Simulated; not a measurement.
The relaxed structure here is a generated cell of TiB2: the first start was made by placing the elements on the sites of a structure type, and the end was not matched to a known phase here, so it may be hypothetical. Known forms of TiB2 include space group No. 191.

One stationary structure of TiB$_{2}$. Calculation: PBEsol (plane waves to 420 eV, PAW, scalar-relativistic).

```cif
data_B2Ti
_chemical_formula_sum 'B2 Ti1'
_space_group_name_H-M_alt 'P 1'
_space_group_IT_number 1
_cell_length_a 2.92742
_cell_length_b 2.92742
_cell_length_c 3.45695
_cell_angle_alpha 90.000
_cell_angle_beta 90.000
_cell_angle_gamma 90.000
loop_
_space_group_symop_operation_xyz
  'x, y, z'
loop_
_atom_site_label
_atom_site_type_symbol
_atom_site_fract_x
_atom_site_fract_y
_atom_site_fract_z
_atom_site_occupancy
B1 B 0.00000 0.50000 0.00000 1
B2 B 0.50000 0.00000 0.00000 1
Ti1 Ti 0.00000 0.00000 0.50000 1
```

Question: Determine the symmetry and give the standard cell with its independent sites.

Answer: Space group P4/mmm (No. 123); a = 2.927 Å, b = 2.927 Å, c = 3.457 Å, α = 90.00°, β = 90.00°, γ = 90.00°

| atom | site | symmetry | x | y | z |
|---|---|---|---|---|---|
| B | 2f | mmm. | 0.0000 | 0.5000 | 0.0000 |
| Ti | 1b | 4/mmm | 0.0000 | 0.0000 | 0.5000 |

Question: Give the shortest distances between elements (the closest pairs, up to four, under 3.6 Å).

Answer: B–B 2.07 Å; B–Ti 2.26 Å; Ti–Ti 2.93 Å.

The volume per atom comes out as 9.88 Å³. The density is 3.89 g/cm³. The band gap comes out as no gap (metallic). The density of states at the Fermi level comes out as about 0.39 states/eV/atom (0.05 eV Fermi–Dirac broadening, 16×16×13 k-mesh).

No spin polarisation in the result.

The run could not lower the symmetry of its start; a shaken copy of this end point relaxes with PBEsol to P6/mmm (No. 191), 1.22 eV/atom lower.
